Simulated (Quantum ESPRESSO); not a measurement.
```
Li2CO3
1.0
    4.65345     0.00000     0.00000
   -2.32673     4.03001     0.00000
    0.00000     0.00000     5.38293
Li C O
4 2 6
Cartesian
  2.32673   1.34333   2.69147
  0.00000   2.68667   2.69147
  0.00000   2.68667   0.00000
  2.32673   1.34333   0.00000
  0.00000   0.00000   4.03720
  0.00000   0.00000   1.34573
 -0.65169   1.12876   1.34573
 -1.67503   2.90124   4.03720
  3.35007   0.00000   4.03720
  1.30339   0.00000   1.34573
  1.67503   2.90124   1.34573
  0.65169   1.12876   4.03720
```
The geometry is a computed Materials Project entry, not a measured one. It is Li2CO3 in P6₃/mcm; whether this form has been observed was not checked. Stability against distortions was not tested. Forces on the atoms reach 0.24 eV/Å at this level.

A lattice sum over point charges, one formal value an element (Li +1, C +4, O -2), with no Sternheimer factor, costs far less than a self-consistent run. Taken along the main axis of each site's self-consistent tensor, it gives:

```csv
site,"V along that axis, point charges (a.u.)"
"C (atoms 5, 6)",0.428
```

Question: How do the values of a PBE PAW density (pw.x of a modified build of Quantum ESPRESSO, JTH datasets) with the all-electron reconstruction of Petrilli and co-workers compare?

Answer: 
```
site  Vzz, PAW (a.u.)  PAW over point charges
----  ---------------  ----------------------
C               0.388                     0.9
```
  Cores are frozen. Against all-electron runs on small test molecules, this scheme's |Vzz| missed by +9 % on C, −2 to +6 % on O. Where η passes 0.9 the sign of Vzz means little.
